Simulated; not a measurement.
The relaxed structure here is a generated cell of WSe2: the first start was made by placing the elements on the sites of a structure type, and the end was not matched to a known phase here, so it may be hypothetical. Known forms of WSe2 include space group No. 194.

The end point of a relaxation of WSe₂. Space group Fm-3m (No. 225), AFLOW prototype AB2_cF12_225_a_c (C1, as in CaF2). Calculation: PBEsol (plane waves to 420 eV, PAW, scalar-relativistic).

Space group Fm-3m (No. 225); a = 6.168 Å, b = 6.168 Å, c = 6.168 Å, α = 90.00°, β = 90.00°, γ = 90.00°

```
atom  site  symmetry       x       y       z
----  ----  --------  ------  ------  ------
W       4a      m-3m  0.0000  0.0000  0.0000
Se      8c      -43m  0.2500  0.2500  0.2500
```
(The calculation used a cell of 3 atoms; values per cell refer to that cell.)

For WSe2, the volume per atom is 19.55 Å³. The band gap is no gap (metallic) and the density of states at the Fermi level is about 0.94 states/eV/atom (0.05 eV Fermi–Dirac broadening, 13×13×13 k-mesh). The magnetic moment is net 0.55 μB/atom, ferromagnetic and the shortest distances is Se–W 2.67 Å; Se–Se 3.08 Å. The k-mesh is 13×13×13.

Spin state reached: ferromagnetic (net 0.55 μB/atom); other spin orders were not run from this start.

The run could not lose the symmetry of its start: the end is stationary, and may be a saddle point rather than a minimum.

All atoms sit on sites fixed by symmetry, so only the cell could relax.
